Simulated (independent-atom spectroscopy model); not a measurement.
## X-ray reflectivity of GaN / Si

Calculated: specular X-ray reflectivity by Parratt recursion with Névot-Croce roughness and Henke factors; no beam divergence or background; θ is the grazing angle of incidence, not 2θ. Photon energy 8047.8 eV; layers from the top.

```csv
layer,density (g/cm³),thickness (nm),roughness of its top (nm)
GaN,5.4,2.56,0.22
Si,2.33,substrate,0.42
```

(θ (°), log₁₀ R): (0.100, -0.01), (0.150, -0.02), (0.200, -0.03), (0.250, -0.62), (0.300, -1.01), (0.350, -1.25), (0.400, -1.45), (0.450, -1.61), (0.500, -1.75), (0.550, -1.88), (0.600, -2.00), (0.650, -2.12), (0.700, -2.23), (0.750, -2.34), (0.800, -2.45), (0.850, -2.56), (0.900, -2.67), (0.950, -2.78), (1.000, -2.89), (1.050, -3.00), (1.100, -3.11), (1.150, -3.23), (1.200, -3.35), (1.250, -3.48), (1.300, -3.60), (1.350, -3.73), (1.400, -3.87), (1.450, -4.01), (1.500, -4.14), (1.550, -4.28), (1.600, -4.40), (1.650, -4.51), (1.700, -4.59), (1.750, -4.66), (1.800, -4.69), (1.850, -4.71), (1.900, -4.72), (1.950, -4.71), (2.000, -4.71), (2.050, -4.71), (2.100, -4.71), (2.150, -4.71), (2.200, -4.72), (2.250, -4.74), (2.300, -4.76), (2.350, -4.78), (2.400, -4.81), (2.450, -4.85), (2.500, -4.89), (2.550, -4.93)

The reflectivity stays below one half from 0.25° on. Away from its ends the grid shows no minima deeper than 0.02 in log₁₀ R, and log₁₀ R is -4.9 at 2.55°.
